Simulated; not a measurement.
GeS:
Space group Pnma (No. 62); a = 8.3350 Å, b = 3.5888 Å, c = 5.8531 Å, α = 90.00°, β = 90.00°, γ = 90.00°

| atom | site | symmetry | x | y | z |
|---|---|---|---|---|---|
| Ge | 4c | .m. | 0.0165 | 0.2500 | 0.7448 |
| S | 4c | .m. | 0.3311 | 0.2500 | 0.4188 |

Relaxed at zero pressure with DFT-r²SCAN with PAW potentials.

The volume is raised by 6 % and shape and atoms relax at that volume. What pressure results, and how do the axes share the change?

-0.9 GPa; a 2.9 %, b -0.1 %, c 3.1 %; the energy rises by 4 meV/atom.

Give the new structure.


Space group Pnma (No. 62); a = 8.581 Å, b = 3.585 Å, c = 6.033 Å, α = 90.00°, β = 90.00°, γ = 90.00°

| atom | site | symmetry | x | y | z |
|---|---|---|---|---|---|
| Ge | 4c | .m. | 0.0186 | 0.2500 | 0.7539 |
| S | 4c | .m. | 0.3338 | 0.2500 | 0.4250 |

The phase is kept; no other phase was compared at this pressure.

The cell was relaxed with r²SCAN under the symmetry of its start. The volume moved by 57 % from the start of the relaxation.

Potentials: the later of the program's two PAW sets.
